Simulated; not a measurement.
## V2SiN: computed property card

V$_{2}$SiN:
```
V2SiN
1.0
    2.89364     0.00000     0.00000
   -1.44682     2.50596     0.00000
    0.00000     0.00000    12.00725
V Si N
4 2 2
Cartesian
  1.44682   0.83532   7.07648
  0.00000   1.67064   4.93077
  0.00000   1.67064   1.07286
  1.44682   0.83532  10.93439
  1.44682   0.83532   3.00181
  0.00000   1.67064   9.00544
  0.00000   0.00000   6.00363
  0.00000   0.00000   0.00000
```

Space group P6_3/mmc (No. 194); conventional cell a = b = 2.8936 Å, c = 12.0073 Å, α = β = 90.00°, γ = 120.00°.

Method: DFT-PBEsol with PAW potentials. The cell and atoms are relaxed at this level. Other levels are named where they apply.

Cell and energy:

```yaml
volume_per_atom: 10.88 Å³
density: 5.49 g/cm³
Formation energy from the elements (no fitted shifts): -0.91 eV/atom
```

Electronic structure:

```yaml
electronic_character: metallic (no gap)
Density of states at the Fermi level: 0.98 states/eV per atom (mean over ±0.08 eV)
```

Magnetism:

```yaml
magnetic_order: non-magnetic (starting moments vanished)
```

Mechanics:

```yaml
Bulk modulus (Birch–Murnaghan fit): 219 GPa
Pressure derivative B′: 4.1
Elastic constants (relaxed ions, GPa): C11 = 314, C12 = 144, C13 = 182, C33 = 371, C44 = 152
mechanical_stability: stable (all eigenvalues of C positive)
hill_bulk_and_shear_moduli: 222 and 106 GPa
Young's modulus: 274 GPa
Poisson's ratio: 0.29
debye_temperature_from_the_elastic_constants: 658 K
```

The start of the workflow was typed in or built on a structure type; neither database checked (COD, Materials Project) lists it. Whether it is the stable phase at ambient conditions was not checked. The PBEsol relaxation kept the symmetry of its start; its stability against distortions is not shown here. The workflow began spin-polarised and lost its moments. As this level gives no gap, shear constants depend on the k-mesh and smearing (Fermi–Dirac, 0.1 eV here). On the denser mesh and wider smearing of the elastic run this cell carries a stress of 0.4 GPa. The references are the lowest solids computed at this level, not always the standard phases (solids in place of the gases).

Potentials: the earlier of the program's two PAW sets. The files were generated under PBE; for other functionals the program regenerates the frozen cores, and for LDA and PBEsol the local potential too.
